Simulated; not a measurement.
The start is a randomly generated symmetric cell of TaC (space group No. 166). The cell and all atomic positions are relaxed at zero pressure with PBE (plane waves to 420 eV, PAW, scalar-relativistic). First-step values are on the input's coarse k-mesh.

Input (later rounds restart from its end on a renewed k-mesh):
Input:
```yaml
crystal:
  lattice:
    - [1.4100375, 0.8140855, 3.3800256]
    - [-1.4100375, 0.8140855, 3.3800256]
    - [0, -1.628171, 3.3800256]
  atoms:
    - { symbol: C, position: [0.5, 0.5, 0.5] }
    - { symbol: Ta, position: [0, 0, 0] }
basis: { ecutwfc: 420, ecutrho_ratio: 4, xc_grid: 2, fft_grid_basis: typed }
kpoints: { mp_grid: { grid: [10, 10, 10] } }
hamiltonian:
  xc: pbe
  dispersion: none
  pseudopotentials: { paw: { folder: ./paw }, kind: paw }
scf: { occupations: { method: fermi_dirac, width: 0.05 } }
relax: { f_tol: 0.01, max_steps: 100, cell: { stress_tol: 0.02 } }
output: { forces: true, stress: true }
```

**Question.** What symmetry does the relaxed structure have?

**Answer.** The space group goes from R-3m (No. 166) to Fm-3m (No. 225); the end is rock salt type, with 2 atoms in the primitive cell.

**Question.** By how much does the energy per atom fall from start to end?

**Answer.** 1.17 eV/atom.

**Question.** How do the shortest distances between atoms change?

**Answer.** The closest pairs of elements (up to four, under 3.6 Å), start → end: C–Ta 2.35 → 2.24 Å; C–C 2.82 → 3.16 Å; Ta–Ta 2.82 → 3.16 Å.

**Question.** What band gap does the relaxed structure have at this level?

**Answer.** No gap (metallic).

**Question.** Give the final cell and atomic positions.

**Answer.** 
```cif
data_C4Ta4
_chemical_formula_sum 'C4 Ta4'
_space_group_name_H-M_alt 'Fm-3m'
_space_group_IT_number 225
_space_group_name_Hall '-F 4 2 3'
_cell_length_a 4.47589
_cell_length_b 4.47589
_cell_length_c 4.47589
_cell_angle_alpha 90.000
_cell_angle_beta 90.000
_cell_angle_gamma 90.000
loop_
_atom_site_label
_atom_site_type_symbol
_atom_site_symmetry_multiplicity
_atom_site_Wyckoff_symbol
_atom_site_fract_x
_atom_site_fract_y
_atom_site_fract_z
_atom_site_occupancy
C1 C 4 b 0.50000 0.50000 0.50000 1
Ta1 Ta 4 a 0.00000 0.00000 0.00000 1
```
(The calculation used a cell of 2 atoms; values per cell refer to that cell.)

Final values are on a 18×18×18 k-mesh of the relaxed cell. No spin polarisation in the result. The relaxed primitive cell holds an odd number of electrons. A magnetic state may lie lower.

The run could not lose the symmetry of its start.

All atoms sit on sites fixed by symmetry, so only the cell could relax.
